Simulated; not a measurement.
Given:

Relaxed YN (rock salt):

```xyz
4
Lattice="0.0000 4.9058 4.9058 2.4529 0.0000 2.4529 2.4529 2.4529 0.0000" Properties=species:S:1:pos:R:3 pbc="T T T"
Y      0.0000     0.0000     0.0000
Y      2.4529     4.9058     2.4529
N      2.4529     2.4529     2.4529
N      2.4529     4.9058     4.9058
```

The atoms are displaced by Q × the pattern below (from a DFPT mode at L = (0.5, 0.0, 0.0), largest move 1; Q in Å), at fixed cell. It is one choice among 2 degenerate patterns. (q is in reciprocal vectors of the primitive cell; the cell shown is doubled to hold the pattern.)

```
atom       x       y       z
----  ------  ------  ------
N3    -0.285   0.520  -0.805
N4     0.285  -0.520   0.805
```

Atoms not listed stay in place.

These are PBE (plane waves to 420 eV, PAW, scalar-relativistic) values and carry that method's errors. k mesh 6×12×12 (Γ-centred), Fermi-Dirac smearing 0.05 eV. The energy includes the smearing's −TS. The relaxation of YN began in P3_121 and ended in this group. YN is run without spin polarisation. YN was relaxed with its symmetry unable to fall. ΔE is measured from the undisplaced structure.

The scan covers Q from -0.100 to 0.100 Å in 13 points.

**Question.** Which space group does the distorted structure have?

**Answer.** P-1 (No. 2), lowered from Fm-3m.

**Question.** Is this a single well or a double well?

**Answer.** A single well with its minimum at or next to zero displacement.

**Question.** What is the energy change at Q = 0.100 Å?

**Answer.** 69.3 meV/cell.

**Question.** What harmonic wavenumber does the curvature at Q = 0 give?

**Answer.** 366 cm⁻¹.

(For displaced atoms, the force is minus the slope of the energy, and its curvature is a force constant, which sets phonon frequencies.)
